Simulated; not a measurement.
Starting cell, SiSe$_{2}$ (SiS2 type, space group Ibam) as relaxed with PBE:

```
CELL_PARAMETERS angstrom
     -3.30744     5.63456     2.96628
      3.30744    -5.63456     2.96628
      3.30744     5.63456    -2.96628
ATOMIC_POSITIONS crystal
  Se 0.39015 0.31084 0.70100
  Se 0.89015 0.18916 0.07931
  Se 0.10985 0.81084 0.92069
  Se 0.60985 0.68916 0.29900
  Si 0.25000 0.25000 0.00000
  Si 0.75000 0.75000 0.00000
```

In this cell atom 4 (Se, nearest neighbour Si at 2.302 Å; its periodic images, 5.9 Å or more away, move with it) is moved by s along Cartesian [110], unit vector (0.707, 0.707, 0.000); all other atoms and the cell stay fixed.

Method: PBE (plane waves to 420 eV, PAW, scalar-relativistic). k mesh 6×6×6 (Γ-centred), Fermi-Dirac smearing 0.05 eV. Energies are smeared free energies. SiSe2 was relaxed with its symmetry unable to fall. No dispersion correction was used, so the chains of SiSe2 lie too far apart and the cell's volume is larger than the measured one. The zero of ΔE is the undisplaced structure.

Problem. Predict the ΔE (eV/cell) at s (Å) = -0.460, -0.276, -0.184, -0.092, 0.184, 0.276.

Solution. 
| s (Å) | ΔE (eV/cell) |
|---|---|
| -0.460 | 2.277 |
| -0.276 | 0.713 |
| -0.184 | 0.294 |
| -0.092 | 0.068 |
| 0.184 | 0.214 |
| 0.276 | 0.442 |

(For displaced atoms, the force is minus the slope of the energy, and its curvature is a force constant, which sets phonon frequencies.)
